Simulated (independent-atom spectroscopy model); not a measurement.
Simulated: specular X-ray reflectivity by Parratt recursion with Névot-Croce roughness and Henke factors; no beam divergence or background; θ is the grazing angle of incidence, not 2θ. Photon energy 8047.8 eV (λ = 1.5406 Å).

**Question.** A film of Sn lies on Al₂O₃ (density 3.95 g/cm³, roughness 0.73 nm). What thickness, density and surface roughness give this curve?

```tsv
θ (°)	log₁₀ R
0.1	-0.03
0.15	-0.05
0.2	-0.07
0.25	-0.10
0.3	-0.18
0.35	-0.37
0.4	-0.79
0.45	-1.51
0.5	-1.70
0.55	-1.66
0.6	-1.84
0.65	-2.25
0.7	-2.66
0.75	-2.62
0.8	-2.53
0.85	-2.63
0.9	-2.90
0.95	-3.28
1	-3.40
1.05	-3.27
1.1	-3.25
1.15	-3.39
1.2	-3.68
1.25	-3.97
1.3	-3.97
1.35	-3.88
1.4	-3.90
1.45	-4.06
1.5	-4.32
1.55	-4.53
1.6	-4.52
1.65	-4.47
1.7	-4.51
1.75	-4.68
1.8	-4.91
1.85	-5.07
1.9	-5.07
1.95	-5.05
2	-5.12
2.05	-5.27
2.1	-5.47
2.15	-5.60
2.2	-5.62
2.25	-5.64
2.3	-5.72
2.35	-5.87
2.4	-6.04
2.45	-6.16
2.5	-6.20
2.55	-6.24
2.6	-6.33
2.65	-6.47
2.7	-6.63
2.75	-6.74
2.8	-6.80
2.85	-6.87
2.9	-6.97
2.95	-7.10
3	-7.24
3.05	-7.35
```

**Answer.** The curve was made with thickness 14.7 nm, density 6.94 g/cm³ and roughness 0.54 nm. In a fit the fringe spacing fixes the thickness, the fringe contrast, and the critical angle where the film's is the higher one, the density, and the decay at high angle the roughness. Three successive clear minima on this grid, from 1° to 1.55°, give λ/(2Δsin θ) ≈ 16 nm without a refraction correction.
